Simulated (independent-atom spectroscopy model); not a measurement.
**Electron backscattering and penetration of NaSm₃SiS₇**

Material: NaSm₃SiS₇, density 4.666 g/cm³ (from a DFT-relaxed cell). Monte Carlo simulation with 6000 electron tracks, free-atom Dirac elastic cross sections and the Joy-Luo stopping power; no straggling, secondaries or channelling.

Beam tilt 0° from the normal.

```
beam (keV)  backscatter coefficient  mean exit energy / beam energy  depth holding 99 % of tracks (nm)  median deposition depth (nm)  radius holding 90 % of exits (nm)
         5                     0.33                            0.71                                230                            68                                110
        10                     0.34                            0.71                                660                           200                                340
        20                     0.35                            0.72                               2000                           600                               1100
```

Run: 1.4 s of CPU time on 1 thread of Intel(R) Xeon(R) Processor @ 2.60GHz (shared host), peak memory 0.87 GiB.
